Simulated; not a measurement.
Input file:

```yaml
crystal:
  lattice:
    - [7.3919655967, 0.0, 0.0]
    - [0.0, 7.3919655967, 0.0]
    - [0.0, 0.0, 7.3919655967]
  atoms:
    - { symbol: Cs, position: [0.0, 0.0, 0.0] }
    - { symbol: Rb, position: [0.0, 0.5, 0.5] }
    - { symbol: Rb, position: [0.5, 0.0, 0.5] }
    - { symbol: Rb, position: [0.5121753813, 0.5, 0.0] }
basis:
  ecutwfc: 420
kpoints:
  mp_grid: { grid: [6, 6, 6] }
hamiltonian:
  xc: pbesol
scf:
  occupations: { method: gaussian, width: 0.1 }
output:
  forces: true
  stress: true
  eigenvalues: true
```

Launched with
```bash
dft run input.yaml --threads 1 --pin off --max-ram 1331MiB --backend cpu --events-out ev --progress --plain --runs-dir out
```

Computed with an electronic-structure code, DFT PBEsol, scalar-relativistic, plane waves, PAW.

From the run's log, abridged:

```
Pseudopotentials: kind: paw
Pseudopotential: Cs, paw, valence charge 9, recommended cutoff 420 eV (normal)
Pseudopotential: Rb, paw, valence charge 9, recommended cutoff 420 eV (normal)
Functional definition: PBEsol
Crystal: 4 atoms, lattice volume = 403.906 Å³
Basis set: ecut = 420 eV, 7881 PW (Γ), exchange–correlation on 100×100×100 points (8 copies of the dense FFT grid, shifted against one another)
Bands: 22, of which v1, the nominal top of the filled ones, is band 18 counted from 1 (17 counted from 0)
Symmetry: 4 space group operations
Space group: Pmm2 (ITA 25), of the structure as read, at distance tolerance 7.4e-5 Å
k-points: 64 of 216 (time reversal used)
Initial density: superposition of atomic densities (neutral atoms: chi_scale 0, normalization atom), corrected by the library's trained network
Initial wavefunctions: pseudopotential atomic-orbital guess
Functional: x = pbesol(κ = 0.804, μ = 0.12345679), c = pbesol(β = 0.046)
SCF iter   1: F=—  HF=-15236.758588 eV  |F-HF|=—  |Δ(HF+E_count)|=         —  Δρ=7.02e-4  dr2=3.84e-3  ethr=1.77e-3  ⟨swp⟩=7.1  Hψ=6839  notcnv=0
SCF iter   2: F=—  HF=-15236.757690 eV  |F-HF|=—  |Δ(HF+E_count)|=   8.98e-4  Δρ=3.40e-4  dr2=2.41e-3  ethr=1.07e-5  ⟨swp⟩=2.4  Hψ=2892  notcnv=0
SCF iter   3: F=—  HF=-15236.757380 eV  |F-HF|=—  |Δ(HF+E_count)|=   3.10e-4  Δρ=1.62e-4  dr2=6.41e-4  ethr=6.68e-6  ⟨swp⟩=1.9  Hψ=1540  notcnv=0
SCF iter   4: F=—  HF=-15236.757182 eV  |F-HF|=—  |Δ(HF+E_count)|=   1.98e-4  Δρ=5.91e-5  dr2=4.02e-5  ethr=1.78e-6  ⟨swp⟩=2.0  Hψ=1565  notcnv=0
SCF iter   5: F=—  HF=-15236.756870 eV  |F-HF|=—  |Δ(HF+E_count)|=   3.12e-4  Δρ=1.71e-5  dr2=4.89e-6  ethr=1.12e-7  ⟨swp⟩=2.2  Hψ=1831  notcnv=0
SCF iter   6: F=—  HF=-15236.756870 eV  |F-HF|=—  |Δ(HF+E_count)|=   5.08e-7  Δρ=8.52e-6  dr2=7.91e-7  ethr=1.36e-8  ⟨swp⟩=2.5  Hψ=2060  notcnv=0
SCF iter   7: F=-15236.756869 eV  HF=-15236.756869 eV  |F-HF|=1.43e-8  |Δ(HF+E_count)|=   1.24e-7  Δρ=3.42e-6  dr2=7.64e-8  ethr=2.78e-10  ⟨swp⟩=7.0  Hψ=8200  notcnv=0
SCF 1 converged in 7 iterations: F = -15236.756869 eV  dr2 = 7.64e-8
SCF converged after 7 iterations
Free energy (F): -15236.756869 eV
Harris-Foulkes:  -15236.756869 eV  (|F-HF|=1.43e-8)
Internal energy: -15236.735975 eV  (E = F + TS)
E sigma→0 (E₀):  -15236.746422 eV
Entropy (-TS):   -0.020895 eV (-5.224 meV/atom)
Fermi energy:    1.760032 eV
--- Per-component energies (eV) ---
  E_band       = -456.421889
  E_kinetic    = 712.804459
  E_local      = -2565.714019  (includes V_loc(G=0)·N_el)
  E_nonlocal   = 556.561591
  E_hartree    = 751.268900
  E_xc         = -554.073100
  E_vxc        = -526.423379  (∫ρ·V_xc dr)
  E_paw        = -12691.363774  (= ΣΔE_a)
  E_vpaw       = -136.189168  (= ΣTr[D̂ρ^β])
  E_aug_tail   = -0.000005  (compensation charges beyond the density's cutoff)
  E_ewald      = -1446.735199
  E_core_change = 0.515172  (= ΣΔE_core)
  E_smearing   = -0.020895  (= −TS)
--- Forces (eV/Å), atoms counted from 1 ---
  atom   1  Cs     0.01548645     0.00000000     0.00000000
  atom   2  Rb     0.01097071     0.00000000     0.00000000
  atom   3  Rb     0.00000868     0.00000000     0.00000000
  atom   4  Rb    -0.02646604     0.00000000     0.00000000
--- Stress (GPa, compression-positive) ---
       -0.210677       0.000000       0.000000
        0.000000      -0.210204       0.000000
        0.000000       0.000000      -0.210431
  P = ⅓ Tr σ = -0.2104 GPa (-2.104 kbar)
--- Band table (eV; the first three rows and the last of 64) ---
  k-point 0: bands = ["-27.1043", "-27.1022", "-27.1019", "-22.0210", "-11.2118", "-11.2117", "-11.2117", "-11.1883", "-11.1883", "-11.1881", "-11.1655", "-11.1654", "-11.1654", "-8.8015", "-8.8015", "-8.8013", "-0.0502", "2.2241", "2.2245", "2.5575", "3.1415", "3.1417"]
  k-point 1: bands = ["-27.1042", "-27.1023", "-27.1019", "-22.0210", "-11.2101", "-11.2100", "-11.2091", "-11.1894", "-11.1889", "-11.1877", "-11.1686", "-11.1665", "-11.1664", "-8.8023", "-8.8016", "-8.8016", "0.0479", "1.9481", "2.3085", "2.5522", "3.1160", "3.1163"]
  k-point 2: bands = ["-27.1038", "-27.1027", "-27.1019", "-22.0210", "-11.2059", "-11.2058", "-11.2020", "-11.1913", "-11.1906", "-11.1876", "-11.1762", "-11.1689", "-11.1687", "-8.8042", "-8.8018", "-8.8018", "0.3345", "1.3566", "2.5259", "2.8034", "3.0707", "3.0717"]
  k-point 63: bands = ["-27.1031", "-27.1027", "-27.1026", "-22.0210", "-11.2197", "-11.2120", "-11.2118", "-11.2115", "-11.1732", "-11.1731", "-11.1729", "-11.1634", "-11.1631", "-8.8032", "-8.8032", "-8.8030", "1.7968", "1.7972", "1.7973", "2.1243", "2.3891", "2.4791"]
```

Self-consistency was reached.

The PBEsol single point behind this (4 atoms in its input) took 25 s of wall time on one thread (processor not recorded). The program was a development build.
